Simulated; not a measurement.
In DFT-PBE with PAW potentials, LiGaO2 in the trigonal phase (R-3m; Ga on 3a, Li on 3b, O on 6c) relaxes to a = 2.946 Å, c = 14.624 Å. Ga has 6 nearest neighbours from 2.02 Å (octahedral); Li has 6 nearest neighbours from 2.17 Å (octahedral); O has 6 nearest neighbours from 2.02 Å (octahedral). Against the elements it lies at -1.93 eV/atom, with no fitted shifts.

It is gapped at this level: 3.77 eV (indirect). The electron mass is 0.35, 0.35, 0.50 mₑ (principal values).

An equation-of-state fit gives a bulk modulus of 120 GPa.

The cell is a constructed one: a structure type filled with these elements; the Crystallography Open Database copy checked does not list it. COD files the formula under space group No. 33. Whether it is the stable phase at ambient conditions was not checked. The PBE relaxation kept the symmetry of its start; whether a distortion lowers the energy is not shown. The references are the lowest solids computed at this level, not always the standard phases (solids in place of the gases). Spin–orbit coupling is left out wherever it is not named.

Potentials: the later of the program's two PAW sets.
